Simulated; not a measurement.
SiRu$_{2}$ (P4/nmm), relaxed and computed with several functionals (plane waves, PAW).

```
functional  a (Å)  c (Å)  V (Å³/atom)  ΔH_f (eV/atom)  B₀ by P(V) fit (GPa)
----------  -----  -----  -----------  --------------  --------------------
PBEsol      3.712  5.914        13.58           -0.25                   256
r²SCAN      3.738  5.908        13.76           -0.24                   249
PBE         3.755  5.956        14.00           -0.23                   232
```

Constructed cells (a structure type filled with these elements, in neither database checked): SiRu2, P4/nmm (Ru on 2a, Ru on 2c, Si on 2c). All cells were relaxed under the symmetry of their starts (and spin orders); stability against distortions was not tested throughout. Rows with no word on spin ran without spin polarisation. Spin–orbit coupling is left out wherever it is not named.

Potentials: the earlier of the program's two PAW sets. The files were generated under PBE; for other functionals the program regenerates the frozen cores, and for LDA and PBEsol the local potential too.

The program is a plane-wave DFT code.

Formation energies count from the lowest solids of the elements computed at the same level, not from gases.
